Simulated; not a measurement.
SnH2:
```xyz
3
Lattice="3.5741 0.0000 0.0000 -1.7871 3.0953 0.0000 0.0000 0.0000 30.0000" Properties=species:S:1:pos:R:3 pbc="T T F"
H      0.0000     2.0635    14.1860
Sn     0.0000     0.0000    15.0000
H      1.7871     1.0318    15.8140
```
Free-standing layer in the xy plane with vacuum along z and no interaction between images.

Relaxed with r²SCAN+D4. Special points in fractions of this cell's reciprocal vectors: Γ (0.000, 0.000, 0.000); M (0.500, 0.000, 0.000); K (0.333, 0.333, 0.000).

**Question.** List the band energies nearest the Fermi level at these points for the unnamed program at the r²SCAN+D4 with spin–orbit coupling level (PAW).

**Answer.** In eV from the Fermi level; about four levels below and three above (degenerate sets whole), none deeper than 8.9 eV; … stands for higher levels left out; points with the same levels are listed once.

```
k                    below                above
-  -----------------------  -------------------
Γ              -5.05 -5.05  2.66 2.66 2.85 2.85
M  -1.75 -1.75 -0.03 -0.03          2.04 2.04 …
K  -5.82 -5.82 -5.70 -5.70  0.86 0.86 2.59 2.59
```

Space group P-3m1 (1T). The layer was typed in or built on a layer type; whether it exists free-standing was not checked. The r²SCAN+D4 relaxation kept the symmetry of its start; whether a distortion lowers the energy is not shown.

Potentials: the later of the program's two PAW sets.
